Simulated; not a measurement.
The relaxed structure here is a generated cell of TaN: the first start was made by placing the elements on the sites of a structure type, and the end was not matched to a known phase here, so it may be hypothetical. Known forms of TaN include space group No. 225.

A relaxed structure of TaN. Calculation: r2SCAN (plane waves to 500 eV, PAW, scalar-relativistic).

```xyz
4
Lattice="1.5525 -5.1758 0.0000 1.5525 5.1758 0.0000 0.0000 0.0000 2.9414" Properties=species:S:1:pos:R:3 pbc="T T T"
Ta     1.5525    -1.5377     0.7353
Ta     1.5525     1.5377     2.2060
N      1.5525    -3.7516     0.7353
N      1.5525     3.7516     2.2060
```

Determine the symmetry and give the standard cell with its independent sites.

Space group Cmcm (No. 63); a = 3.105 Å, b = 10.352 Å, c = 2.941 Å, α = β = γ = 90.00°

```csv
atom,site,symmetry,x,y,z
Ta,4c,m2m,0.0000,0.6486,0.2500
N,4c,m2m,0.0000,0.1376,0.7500
```

Give the shortest distances between elements (the closest pairs, up to four, under 3.6 Å).

N–Ta 2.14 Å; Ta–Ta 2.94 Å; N–N 2.94 Å.

```json
{
  "volume_per_atom": "11.82 Å³",
  "band_gap": "zero (metallic)",
  "Density of states at the Fermi level": "about 0.31 states/eV/atom (0.05 eV Fermi–Dirac broadening, 16×16×16 k-mesh)"
}
```

No spin polarisation in the result.

The run could not lose the symmetry of its start, so the end can be a saddle point.
